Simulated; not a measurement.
Computed with DFT PBE, scalar-relativistic, plane waves, PAW. Settings: cutoff 420 eV, Γ-centred meshes spaced at most about 0.3 Å⁻¹, and about 0.25 Å⁻¹ or finer for metals (2π included), Gaussian smearing. No spin polarisation in the final relaxations.

Each of these unrelaxed guesses is relaxed in cell and atoms within its symmetry. A guess keeps its type if space group and coordination stay and the shape of the cell changes little (axis ratios within about 15 %, angles within 6°); the volume may change.

1. HPtBr3

```
H Pt Br
1.0
    -3.35950    3.35950    4.54345
     3.35950   -3.35950    4.54345
     3.35950    3.35950   -4.54345
H Pt Br
2 2 6
Cartesian
  0.0000 0.0000 6.6114
  0.0000 0.0000 2.4755
  0.0000 3.3595 0.0000
  3.3595 0.0000 0.0000
  1.5953 -1.5953 4.5435
  -1.5953 1.5953 4.5435
  1.5953 1.5953 4.5435
  1.7642 1.7642 0.0000
  0.0000 3.3595 2.2717
  3.3595 0.0000 2.2717
```

2. YSiF3

```
Y Si F
1.0
     2.77375    1.60143    4.52952
    -2.77375    1.60143    4.52952
     0.00000   -3.20286    4.52952
Y Si F
2 2 6
Direct
  0.75000 0.75000 0.75000
  0.25000 0.25000 0.25000
  0.50000 0.50000 0.50000
  0.00000 0.00000 0.00000
  0.82305 0.25000 0.67695
  0.67695 0.82305 0.25000
  0.25000 0.67695 0.82305
  0.17695 0.75000 0.32305
  0.32305 0.17695 0.75000
  0.75000 0.32305 0.17695
```

3. Al2GaP3

```
Al Ga P
1.0
     5.49099    0.00000    0.00000
    -2.74550    4.75534    0.00000
     0.00000    0.00000    4.27078
Al Ga P
2 1 3
Direct
  0.33333 0.66667 0.00000
  0.66667 0.33333 0.00000
  0.00000 0.00000 0.00000
  0.50000 0.00000 0.50000
  0.50000 0.50000 0.50000
  0.00000 0.50000 0.50000
```

4. SiAs

```
Si As
1.0
     1.91550    1.10592    6.25600
    -1.91550    1.10592    6.25600
     0.00000   -2.21183    6.25600
Si As
2 2
Direct
  0.87500 0.87500 0.87500
  0.12500 0.12500 0.12500
  0.25000 0.25000 0.25000
  0.75000 0.75000 0.75000
```

5. ScSbS3

```
Sc Sb S
1.0
     4.28051    0.00000    0.00000
    -2.14025    3.70703    0.00000
     0.00000    0.00000    8.98207
Sc Sb S
1 1 3
Direct
  0.00000 0.00000 0.71966
  0.00000 0.00000 0.94124
  0.33333 0.66667 0.33198
  0.66667 0.33333 0.33198
  0.00000 0.00000 0.27554
```

6. Cs2ZnSe4

```
Cs Zn Se
1.0
    -2.52450    2.52450    8.63600
     2.52450   -2.52450    8.63600
     2.52450    2.52450   -8.63600
Cs Zn Se
2 1 4
Direct
  0.36105 0.36105 0.00000
  0.63895 0.63895 0.00000
  0.00000 0.00000 0.00000
  0.85236 0.85236 0.00000
  0.00000 0.50000 0.50000
  0.50000 0.00000 0.50000
  0.14764 0.14764 0.00000
```

Q: Which guesses survive the relaxation?

A: Guesses 3, 4 and 6 keep their type.

```tsv
guess	kept	start group	end group	V start (Å³/atom)	V end	b/a and c/a, end over start	nearest neighbours start	nearest neighbours end
1	no	I4/mmm	I4/mmm	20.5	27.5	1.00, 1.04	Br 2, H 12, Pt 6	Br 2, H 1, Pt 6
2	no	R-3c	R-3c	12.1	16.9	1.00, 0.70	F 2, Si 6, Y 3	F 1, Si 8, Y 3
3	yes	P6/mmm	P6/mmm	18.6	17.2	1.00, 1.03	Al 6, Ga 18, P 8	Al 6, Ga 18, P 8
4	yes	R-3m	R-3m	19.9	25.0	1.00, 0.92	As 4, Si 4	As 4, Si 4
5	no	P6mm	P6mm	28.5	29.5	1.00, 1.00	S 6, Sb 1, Sc 1	S 2/6, Sb 1, Sc 7
6	yes	I4/mmm	I4/mmm	31.5	35.6	1.00, 0.96	Cs 9, Se 1/2, Zn 6	Cs 9, Se 1/2, Zn 6
```

Neighbours count within 15 % of an atom's shortest distance; end groups are read at 0.02 Å (0.05 Å in metals).

No dispersion correction is applied, so the spacing and binding between layers, chains or molecules are poorly described (SiAs R-3m, ScSbS3 P6mm). These runs have no spin–orbit coupling, which can matter for Pt and Sb. A magnetic state wasn't ruled out in cells without spin, among them Cs2ZnSe4 I4/mmm. Cells relaxed within their symmetry can be saddle points.

In counts of neighbours, a slash parts the counts of unlike sites.

Timing: 6 of the runs behind this (PBE cell relaxation; inputs of 4 to 10 atoms) needed 90 s to 11 min of wall time each (median 3.3 min), on one thread of AMD EPYC (Zen 3) or Intel Xeon at 2.5 GHz (Skylake/Cascade Lake). Launch command: `dft run input.yaml --threads 1 --pin off --max-ram 2560MiB --backend cpu --events-out ev --progress --plain --runs-dir out`. The hosts were shared, so the times are rough. The program was a development build.
